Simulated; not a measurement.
A scan (energy over volume and axial ratio; atoms clamped) gave these values. Level of theory: PBEsol (plane waves to 420 eV, PAW, scalar-relativistic).

| Property | Value |
|---|---|
| Shear modulus C′ = (C11 − C12)/2 (fit, atoms clamped) | 15 GPa |

Question: Of these crystals, all scanned alike, which one is it?
A) Sc (fcc, Cu type)
B) hypothetical VN (zinc blende)
C) hypothetical TlBr (zinc blende)

Answer: A, Sc (fcc, Cu type). The others have, for the shear modulus C′ = (C11 − C12)/2: TlBr 0 GPa, VN 60 GPa

All were relaxed with their symmetry unable to fall. Sc is run without spin polarisation. Spin-orbit coupling is left out. Fcc isn't the ambient form of Sc, which is hcp (space group No. 194). TlBr was placed on the zincblende prototype; in this space group it isn't among the measured cells at hand, so it is a hypothetical phase, unless it forms under other conditions; the measured ambient cells at hand have space group No. 221. VN is run without spin polarisation. VN was placed on the zincblende prototype; in this space group it isn't among the measured cells at hand, so it is a hypothetical phase, unless it forms under other conditions; the measured ambient cells at hand have space group No. 225. With partly filled bands, the response to shear is sensitive to the k mesh, so small differences along c/a are uncertain.

(A scan under strain: stresses follow from slopes of the energy per volume, elastic moduli from its curvatures.)
